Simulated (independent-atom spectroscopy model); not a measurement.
**X-ray reflectivity of WSe₂ / GaN**

Model calculation of the specular X-ray reflectivity by Parratt recursion with Névot-Croce roughness and Henke factors; no beam divergence or background; θ is the grazing angle of incidence, not 2θ. Photon energy 10000 eV; layers from the top.

```
layer  density (g/cm³)  thickness (nm)  roughness of its top (nm)
 WSe₂             9.16            41.9                       0.85
  GaN             6.15       substrate                        0.1
```

(θ (°), log₁₀ R): (0.070, -0.01), (0.090, -0.01), (0.110, -0.02), (0.130, -0.02), (0.150, -0.02), (0.170, -0.03), (0.190, -0.03), (0.210, -0.04), (0.230, -0.05), (0.250, -0.06), (0.270, -0.07), (0.290, -0.11), (0.310, -0.31), (0.330, -0.62), (0.350, -1.12), (0.370, -1.03), (0.390, -1.40), (0.410, -1.55), (0.430, -1.45), (0.450, -1.89), (0.470, -1.95), (0.490, -1.80), (0.510, -2.12), (0.530, -2.43), (0.550, -2.14), (0.570, -2.25), (0.590, -2.75), (0.610, -2.63), (0.630, -2.44), (0.650, -2.71), (0.670, -3.21), (0.690, -2.84), (0.710, -2.75), (0.730, -3.13), (0.750, -3.56), (0.770, -3.08), (0.790, -3.05), (0.810, -3.52), (0.830, -3.88), (0.850, -3.34), (0.870, -3.33), (0.890, -3.87), (0.910, -4.22), (0.930, -3.59), (0.950, -3.58), (0.970, -4.17), (0.990, -4.61), (1.010, -3.85), (1.030, -3.82), (1.050, -4.41), (1.070, -5.06), (1.090, -4.10), (1.110, -4.04), (1.130, -4.59), (1.150, -5.60), (1.170, -4.36), (1.190, -4.24), (1.210, -4.71), (1.230, -6.03), (1.250, -4.61)

The reflectivity stays below one half from 0.31° on. Away from its ends the grid shows 13 minima deeper than 0.02 in log₁₀ R, and log₁₀ R is -4.6 at 1.25°.
